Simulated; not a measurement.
NiN2:
```cif
data_N4Ni2
_chemical_formula_sum 'Ni2 N4'
_space_group_name_H-M_alt 'P4/mbm'
_space_group_IT_number 127
_space_group_name_Hall '-P 4 2ab'
_cell_length_a 4.42382
_cell_length_b 4.42382
_cell_length_c 2.53174
_cell_angle_alpha 90.000
_cell_angle_beta 90.000
_cell_angle_gamma 90.000
loop_
_atom_site_label
_atom_site_type_symbol
_atom_site_symmetry_multiplicity
_atom_site_Wyckoff_symbol
_atom_site_fract_x
_atom_site_fract_y
_atom_site_fract_z
_atom_site_occupancy
Ni1 Ni 2 a 0.00000 0.00000 0.00000 1
N1 N 4 h 0.40459 0.09541 0.50000 1
```

Relaxed with PBEsol.

Problem. Decompose the optical modes at the zone centre into irreducible representations, and say which are infrared and Raman allowed.

Solution. Point group 4/mmm: Γ_opt = A1g + A1u + A2g + A2u + B1g + B1u + B2g + Eg + 3Eu. Infrared: A2u, Eu. Raman: A1g, B1g, B2g, Eg.

Problem. Assign frequencies (DFPT, PBEsol (plane waves, PAW)).

Solution. B1u 240i, A2u 205i, A1u 109i, Eu 142, Eu 224, Eg 404, B1g 442, Eu 464, A2g 623, B2g 1532, A1g 1648 cm⁻¹.

Subscripts of B labels follow the axes of the standard setting.

The start of the workflow was typed in or built on a structure type; neither database checked (COD, Materials Project) lists it. Its standing as an ambient phase is unchecked. The cell was relaxed with PBEsol under the symmetry of its start. At this level the phase is dynamically unstable (imaginary phonons). The workflow began spin-polarised and lost its moments. The volume moved by 24 % from the start of the relaxation. Its formation energy is positive at this level, so the cell may be metastable or incomplete. As this level gives no gap, phonon frequencies hold no LO–TO term and depend on the k-mesh and smearing (Fermi–Dirac, 0.1 eV here).

Potentials: the earlier of the program's two PAW sets. The files were generated under PBE; for other functionals the program regenerates the frozen cores, and for LDA and PBEsol the local potential too.
